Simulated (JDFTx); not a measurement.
An input for a modified build of JDFTx (AlB2(1 0 -1 0), linear PCM (GLSSA13), water, 0.5 M NaCl; bohr, hartree) and the course of its log:

```
lattice \
  5.6529264080 0.0000000000 0.0000000000 \
  0.0000000000 6.1653070706 0.0000000000 \
  0.0000000000 0.0000000000 44.9754817661
coords-type Lattice
ion Al 0.6387838180 0.0000000000 -0.1620445598 0
ion Al 0.1387838180 0.0000000000 -0.0544249630 0
ion Al 0.6387838180 0.0000000000 0.0544249630 0
ion Al 0.1387838180 0.0000000000 0.1620445598 0
ion B 0.1387838180 0.5000000000 -0.1283178735 0
ion B 0.6387838180 0.5000000000 -0.0907082720 0
ion B 0.6387838180 0.5000000000 -0.0181416540 0
ion B 0.1387838180 0.5000000000 0.0181416540 0
ion B 0.1387838180 0.5000000000 0.0907082720 0
ion B 0.6387838180 0.5000000000 0.1283178735 0
ion-species pseudo/al_pbe_v1.upf
ion-species pseudo/b_pbe_v1.4.upf
elec-cutoff 20 100
elec-ex-corr gga-PBE
coulomb-interaction Slab 001
coulomb-truncation-embed 0 0 0
kpoint-folding 8 6 1
elec-smearing Fermi 0.01
elec-n-bands 29
target-mu -0.155817
electronic-scf nIterations 100 energyDiffThreshold 1e-07
fluid LinearPCM
pcm-variant GLSSA13
fluid-solvent H2O
fluid-cation Na+ 0.5
fluid-anion Cl- 0.5
fluid-minimize nIterations 400 knormThreshold 1e-12
wavefunction read f0.wfns
elec-initial-eigenvals f0.eigenvals
elec-initial-fillings read f0.fillings
fluid-initial-state f0.fluidState
dump-name f0_u3.$VAR
dump End State Ecomponents EigStats BandEigs Forces ElecDensity IonicPositions Fillings Kpoints Dtot FluidDebug BoundCharge FluidDensity
```

```
[one cycle in 5 is shown, and the last three; fluid-solver lines are left out]
	FillingsUpdate:  mu: -0.155817000  nElectrons: 28.250228
SCF: Cycle:  0   G: -19.827149106418258   dG: +9.591e-01   |Residual|: 7.369e-02   |deigs|: 1.648e-05
	FillingsUpdate:  mu: -0.155817000  nElectrons: 29.638854
SCF: Cycle:  5   G: -20.769560241936453   dG: -1.354e-02   |Residual|: 1.110e-02   |deigs|: 1.215e-03
	FillingsUpdate:  mu: -0.155817000  nElectrons: 29.625881
SCF: Cycle: 10   G: -20.770207020621609   dG: +3.477e-03   |Residual|: 1.113e-02   |deigs|: 1.005e-03
	FillingsUpdate:  mu: -0.155817000  nElectrons: 29.756279
SCF: Cycle: 15   G: -20.788915956744582   dG: -2.675e-04   |Residual|: 9.154e-04   |deigs|: 8.818e-04
	FillingsUpdate:  mu: -0.155817000  nElectrons: 29.708563
SCF: Cycle: 20   G: -20.788845347277881   dG: -2.514e-04   |Residual|: 1.030e-03   |deigs|: 3.840e-04
	FillingsUpdate:  mu: -0.155817000  nElectrons: 29.691789
SCF: Cycle: 25   G: -20.788685162390557   dG: +3.154e-05   |Residual|: 1.517e-03   |deigs|: 1.649e-04
	FillingsUpdate:  mu: -0.155817000  nElectrons: 29.710846
SCF: Cycle: 30   G: -20.788835986573567   dG: -1.380e-04   |Residual|: 1.068e-03   |deigs|: 4.629e-04
	FillingsUpdate:  mu: -0.155817000  nElectrons: 29.675500
SCF: Cycle: 35   G: -20.788232859733039   dG: -8.273e-04   |Residual|: 2.307e-03   |deigs|: 4.141e-04
	FillingsUpdate:  mu: -0.155817000  nElectrons: 29.651757
SCF: Cycle: 40   G: -20.787348476964311   dG: +5.817e-04   |Residual|: 3.374e-03   |deigs|: 3.207e-04
	FillingsUpdate:  mu: -0.155817000  nElectrons: 29.588731
SCF: Cycle: 45   G: -20.778034099117793   dG: +8.527e-03   |Residual|: 8.594e-03   |deigs|: 1.214e-03
	FillingsUpdate:  mu: -0.155817000  nElectrons: 29.738241
SCF: Cycle: 50   G: -20.788847489863862   dG: -3.806e-05   |Residual|: 8.882e-04   |deigs|: 9.081e-05
	FillingsUpdate:  mu: -0.155817000  nElectrons: 29.688972
SCF: Cycle: 55   G: -20.788718118670371   dG: +1.210e-05   |Residual|: 1.475e-03   |deigs|: 1.266e-04
	FillingsUpdate:  mu: -0.155817000  nElectrons: 29.603897
SCF: Cycle: 60   G: -20.786727995178328   dG: -1.799e-03   |Residual|: 4.176e-03   |deigs|: 1.488e-03
	FillingsUpdate:  mu: -0.155817000  nElectrons: 29.645938
SCF: Cycle: 65   G: -20.786850581358003   dG: -2.104e-03   |Residual|: 3.814e-03   |deigs|: 4.783e-04
	FillingsUpdate:  mu: -0.155817000  nElectrons: 29.636308
SCF: Cycle: 70   G: -20.786867512340685   dG: -3.404e-04   |Residual|: 3.868e-03   |deigs|: 2.344e-04
	FillingsUpdate:  mu: -0.155817000  nElectrons: 29.402032
SCF: Cycle: 75   G: -20.770373590736408   dG: +1.380e-03   |Residual|: 1.157e-02   |deigs|: 1.918e-04
	FillingsUpdate:  mu: -0.155817000  nElectrons: 29.641493
SCF: Cycle: 80   G: -20.786278248399135   dG: -6.133e-03   |Residual|: 4.429e-03   |deigs|: 1.085e-03
	FillingsUpdate:  mu: -0.155817000  nElectrons: 29.668950
SCF: Cycle: 85   G: -20.787271671845769   dG: -4.229e-05   |Residual|: 3.522e-03   |deigs|: 3.222e-05
	FillingsUpdate:  mu: -0.155817000  nElectrons: 29.652219
SCF: Cycle: 90   G: -20.786848231097885   dG: +8.978e-05   |Residual|: 3.761e-03   |deigs|: 3.558e-04
	FillingsUpdate:  mu: -0.155817000  nElectrons: 29.663846
SCF: Cycle: 95   G: -20.786917231849049   dG: +1.486e-03   |Residual|: 3.818e-03   |deigs|: 1.034e-03
	FillingsUpdate:  mu: -0.155817000  nElectrons: 29.643915
SCF: Cycle: 97   G: -20.787671465777102   dG: -1.318e-04   |Residual|: 3.125e-03   |deigs|: 4.447e-04
	FillingsUpdate:  mu: -0.155817000  nElectrons: 29.645737
SCF: Cycle: 98   G: -20.787626909357616   dG: +4.456e-05   |Residual|: 3.175e-03   |deigs|: 6.403e-05
	FillingsUpdate:  mu: -0.155817000  nElectrons: 29.657962
SCF: Cycle: 99   G: -20.788126000909383   dG: -4.991e-04   |Residual|: 2.592e-03   |deigs|: 2.426e-04
SCF: None of the convergence criteria satisfied after 100 iterations.
IonicMinimize: Iter:   0  G: -20.788126000909383  |grad|_K:  0.000e+00
IonicMinimize: Converged (|grad|_K<1.000000e-04).
```

This run gave no converged result. The electronic loop ended without meeting its threshold, so the last energy, electron count and forces aren't results.
